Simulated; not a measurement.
The relaxed structure here is a generated cell of Rh: the first start was made by placing the elements on the sites of a structure type, and the end was not matched to a known phase here, so it may be hypothetical. Known forms of Rh include space group No. 225.

One stationary structure of Rh. Method: PBE (plane waves to 420 eV, PAW, scalar-relativistic).

```xyz
2
Lattice="1.3414 0.7744 4.6966 -1.3414 0.7744 4.6966 0.0000 -1.5489 4.6966" Properties=species:S:1:pos:R:3 pbc="T T T"
Rh     0.0000     0.0000     1.2452
Rh     0.0000     0.0000    12.8446
```

**Question.** Find the space group and the Wyckoff positions (tolerance 0.01 Å).

**Answer.** Space group R-3m, hexagonal axes (No. 166); a = b = 2.6827 Å, c = 14.0897 Å, α = β = 90.00°, γ = 120.00°

| atom | site | symmetry | x | y | z |
|---|---|---|---|---|---|
| Rh | 6c | 3m | 0.0000 | 0.0000 | 0.0884 |

**Question.** Give the shortest distances between elements (the closest pairs, up to four, under 3.6 Å).

**Answer.** Rh–Rh 2.49 Å.

| Item | Result |
|---|---|
| Volume per atom | 14.64 Å³ |
| Band gap | zero (metallic) |
| Density of states at the Fermi level | about 1.2 states/eV/atom (0.05 eV Fermi–Dirac broadening, 20×20×20 k-mesh) |

No spin polarisation in the result.

The run could not lose the symmetry of its start, so the end can be a saddle point.
